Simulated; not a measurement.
Values for one crystal, relaxed and computed with DFT-PBEsol with PAW potentials; other levels are named.

```yaml
volume_per_atom: 19.71 Å³
electronic_character: metallic (no gap)
highest_zone_centre_frequency: 108 cm⁻¹
Density of states at the Fermi level: 1.5 states/eV per atom (mean over ±0.08 eV)
Elastic constants (relaxed ions, GPa): C11 = 172, C12 = 122, C13 = 117, C33 = 216, C44 = 29.2, C66 = -18.0
Pressure derivative B′: 3.9
mechanical_stability: unstable (C has a negative eigenvalue)
```

Q: Pick the material that matches.
A. IrW, L1₀ or tetragonal B2
B. FePt, L1₀ or tetragonal B2
C. ZrTa, L1₀ or tetragonal B2
D. MoPt, L1₀ or tetragonal B2

A: C, ZrTa, L1₀ or tetragonal B2

Space group P4/mmm (L1₀ or tetragonal B2). The start of the workflow was typed in or built on a structure type; neither database checked (COD, Materials Project) lists it. Whether it is the stable phase at ambient conditions was not checked. Symmetry was held in the PBEsol relaxation. The run is not spin-polarised. Its formation energy is positive at this level, so the cell may be metastable or incomplete. As this level gives no gap, shear constants depend on the k-mesh and smearing (Fermi–Dirac, 0.1 eV here). As this level gives no gap, phonon frequencies hold no LO–TO term and depend on the k-mesh and smearing (Fermi–Dirac, 0.1 eV here). On the denser mesh and wider smearing of the elastic run this cell carries a stress of 0.4 GPa. Scalar-relativistic: spin–orbit coupling is off unless named, which matters more the heavier the elements.

Potentials: the earlier of the program's two PAW sets. The files were generated under PBE; for other functionals the program regenerates the frozen cores, and for LDA and PBEsol the local potential too.
